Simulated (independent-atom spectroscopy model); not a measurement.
**X-ray reflectivity of Be / MoS₂ / GaAs**

Model calculation of the specular X-ray reflectivity by Parratt recursion with Névot-Croce roughness and Henke factors; no beam divergence or background; θ is the grazing angle of incidence, not 2θ. Photon energy 17479.3 eV; layers from the top.

```
layer  density (g/cm³)  thickness (nm)  roughness of its top (nm)
   Be             1.73            9.29                       0.95
 MoS₂             4.32            12.4                       0.99
 GaAs             5.32       substrate                       0.85
```

(θ (°), log₁₀ R): (0.070, 0.00), (0.090, 0.00), (0.110, -0.01), (0.130, -0.07), (0.150, -1.15), (0.170, -2.58), (0.190, -1.84), (0.210, -1.77), (0.230, -1.98), (0.250, -2.41), (0.270, -3.01), (0.290, -3.31), (0.310, -3.41), (0.330, -3.70), (0.350, -3.84), (0.370, -3.67), (0.390, -3.65), (0.410, -3.85), (0.430, -4.18), (0.450, -4.28), (0.470, -4.21), (0.490, -4.29), (0.510, -4.60), (0.530, -5.17), (0.550, -5.67), (0.570, -5.65), (0.590, -5.87), (0.610, -6.07), (0.630, -5.66), (0.650, -5.44), (0.670, -5.47), (0.690, -5.75), (0.710, -6.33), (0.730, -7.61), (0.750, -7.62), (0.770, -7.53), (0.790, -8.03), (0.810, -7.32), (0.830, -6.96), (0.850, -6.95), (0.870, -7.20), (0.890, -7.79), (0.910, -8.64), (0.930, -8.23), (0.950, -8.15), (0.970, -8.43), (0.990, -8.83), (1.010, -8.77), (1.030, -8.71), (1.050, -8.95)

The reflectivity stays below one half from 0.15° on. Away from its ends the grid shows 9 minima deeper than 0.02 in log₁₀ R, and log₁₀ R is -9.0 at 1.05°.
